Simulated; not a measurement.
Monolayer Pd (flat triangular-type, P6/mmm in the vacuum cell, 1 atoms) under equal strain ε along x and y, atoms relaxed, r²SCAN+D4 in a plane-wave PAW code. Strained cells keep size and symmetry, so buckling is not allowed; words on stability below refer to the unstrained layer.

| ε (%) | tension xx (N/m) |
|---|---|
| -4 | -8.03 |
| -2 | -3.45 |
| 0 | 0.00 |
| 2 | ? |
| 4 | 4.38 |

Question: Fit the shown tensions and predict the withheld one.

Answer: A parabola gives σ = 0.05 + 154.7ε + (-1165)ε² N/m, whose slope estimates C11 + C12. At ε = 0.02 that is 2.68 N/m. The run itself gave 2.54 N/m.

The layer was typed in or built on a layer type; whether it exists free-standing was not checked. It is flat by the symmetry kept. Symmetry was held in the r²SCAN+D4 relaxation; its stability against distortions is not shown here. Spin order of the final state: ferromagnetic, the only order run, not a proven ground state. The cell computed holds one magnetic atom, so no antiferromagnetic order was within reach. Other orbital occupations within this spin state were not tried. The pairwise dispersion correction was not fitted to metals.

Potentials: the later of the program's two PAW sets.
